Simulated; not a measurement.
# Bi: levels along high-symmetry lines

```
Bi
1.0
     4.53900    0.00000    0.00000
    -2.26950    3.93089    0.00000
     0.00000    0.00000   11.82900
Bi
2
Cartesian
  0.0000 2.6206 2.9573
  2.2695 1.3103 8.8718
```

Atoms are numbered in the order listed.

The cell comes from COD entry 9011614, which wasn't checked; take it as a given geometry.

Spin–orbit coupling is left out, though it moves levels of the heavy atoms by tenths of an eV or more.

Method: DFT, r2SCAN, all-electron LAPW, scalar-relativistic.

Settings: a Γ-centred 9×9×3 k mesh, Fermi–Dirac smearing of 0.08 eV, basis error target 0.25 meV/atom, no spin polarisation.

Points in fractions of the reciprocal vectors of this cell: Γ (0, 0, 0), M (0.5, 0, 0), K (0.333, 0.333, 0), A (0, 0, 0.5), L (0.5, 0, 0.5), H (0.333, 0.333, 0.5). The path joins them by straight lines in the order Γ–M–K–Γ–A–L–H–A–L; legs that retrace an earlier one aren't tabulated. Energies are in eV from the Fermi level.

Question: List the levels at K between -20 and 3 eV.

Answer: -10.24 (×2), -0.80, -0.76 (×2), -0.73, 0.25 (×2).

Question: List the levels at M between -20 and 3 eV.

Answer: -10.29 (×2), -1.46, -1.42, 0.06, 0.21, 0.76, 0.79.

Question: List the levels at A between -20 and 3 eV.

Answer: -10.66 (×2), -0.64 (×2), 1.50 (×4).

Question: What is the band gap?

Answer: none: bands cross the Fermi level, a metal.

Timing: the run behind this (2 atoms in its input) took 4.2 s of wall time on one thread (processor not recorded). The program was a development build.
